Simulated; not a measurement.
# Energy ranking of MgTi2N structures

Method: DFT PBE, scalar-relativistic, plane waves, PAW. Settings: cutoff 420 eV, Γ-centred meshes spaced at most about 0.3 Å⁻¹, and about 0.25 Å⁻¹ or finer for metals (2π included), Gaussian smearing. Cells run with spin keep no moment; the others have no spin polarisation.

Energies over the elements count from the elements' standard structures at the same level (N₂ as a molecule), with no fitted energy shifts.

All energies are static (0 K, no zero-point motion). The comparison covers the computed candidates alone.

Invented guesses were relaxed alike, and ends that match in structure were merged. ΔE counts from the first row. Coordination counts Mg or Ti atoms around N (for each partner element, those within 1.25 times its shortest distance or 1.15 times the sum of covalent radii, where it is the nearest in units of that sum or under 1.3; a plus sign parts groups by distance over the sum of covalent radii; the shortest distance is added where it exceeds 1.18 times the sum of covalent radii). The ends were matched against large subsets of the Crystallography Open Database and the Materials Project, so a missing match doesn't prove that a structure is unreported.

| # | reached from | type and space group | atoms | Å³/atom | coordination | ΔE (meV/atom) | gap on mesh (eV) | in databases |
| --- | --- | --- | --- | --- | --- | --- | --- | --- |
| 1 | ZrTi2O type (Cmmm) | Cmmm (No. 65) | 4 | 15.1 | N 4+2 | 0 | 0.00 | no match |
| 2 | CsLiBr2 type (P4/nmm) | P4/nmm (No. 129) | 8 | 13.7 | N 1+4+4 | 433 | 0.00 | no match |
| 3 | random cell | P6/mmm (No. 191) | 4 | 19.1 | N 2 | 983 | 0.00 | no match |
| 4 | KRbCl2 type (P4/mmm) | P4/mmm (No. 123) | 4 | 13.9 | N 12 from 2.5 Å | 1221 | 0.00 | no match |
| 5 | random cell | P4/mmm (No. 123) | 4 | 15.2 | N 4+2 | 1581 | 0.00 | no match |

The lowest: Space group Cmmm (No. 65), orthorhombic, a = 4.764 Å, b = 8.699 Å, c = 2.907 Å. Mg is surrounded by 2 N at 2.38 Å, 2 Mg at 2.91 Å, 8 Ti at 3.11 Å and 4 Ti at 3.31 Å; Ti is surrounded by 2 N at 2.00 Å, 5 Ti at 2.76–2.91 Å, 4 Mg at 3.11 Å and 2 Mg at 3.31 Å; N is surrounded by 4 Ti at 2.00 Å and 2 Mg at 2.38 Å. Its energy over the elements is −0.67 eV/atom. A negative formation energy is needed for stability but isn't enough: competing phases decide. An observed structure of this formula, if there is one, may be missing.

```cif
data_structure
_symmetry_space_group_name_H-M 'Cmmm'
_symmetry_Int_Tables_number 65
_cell_length_a 4.7639
_cell_length_b 8.6988
_cell_length_c 2.9071
_cell_angle_alpha 90.000
_cell_angle_beta 90.000
_cell_angle_gamma 90.000
_cell_volume 120.47
loop_
_atom_site_label
_atom_site_type_symbol
_atom_site_symmetry_multiplicity
_atom_site_Wyckoff_symbol
_atom_site_fract_x
_atom_site_fract_y
_atom_site_fract_z
_atom_site_occupancy
Mg1 Mg 2 a 0.00000 0.00000 0.00000 1
Ti1 Ti 4 j 0.00000 0.34130 0.50000 1
N1 N 2 b 0.50000 0.00000 0.00000 1
```

The second: Space group P4/nmm (No. 129), tetragonal, a = 3.542 Å, c = 8.763 Å. Mg is surrounded by 4 N at 2.59 Å and 9 Ti at 2.85–2.92 Å; around Ti on a site of symmetry 4mm lie 1 N at 2.04 Å, 5 Mg at 2.85–2.92 Å and 4 Ti at 2.95 Å; around Ti on a site of symmetry -4m2 lie 4 N at 2.36 Å, 4 Ti at 2.50 Å and 4 Mg at 2.85 Å; N has 1 Ti at 2.04 Å, 4 Ti at 2.36 Å and 4 Mg at 2.59 Å. Counting Mg or Ti atoms around N, the first has N 4+2 and the second has N 1+4+4. Cells relaxed within their symmetry can be saddle points.

```cif
data_structure
_symmetry_space_group_name_H-M 'P4/nmm:1'
_symmetry_Int_Tables_number 129
_cell_length_a 3.5421
_cell_length_b 3.5421
_cell_length_c 8.7634
_cell_angle_alpha 90.000
_cell_angle_beta 90.000
_cell_angle_gamma 90.000
_cell_volume 109.95
loop_
_atom_site_label
_atom_site_type_symbol
_atom_site_symmetry_multiplicity
_atom_site_Wyckoff_symbol
_atom_site_fract_x
_atom_site_fract_y
_atom_site_fract_z
_atom_site_occupancy
Mg1 Mg 2 c 0.50000 0.00000 0.25497 1
Ti1 Ti 2 c 0.00000 0.50000 0.41128 1
Ti2 Ti 2 a 0.00000 0.00000 0.00000 1
N1 N 2 c 0.00000 0.50000 0.17843 1
```

Some structure types and database cells were kept out of the candidates from the start, so a known form may be missing.
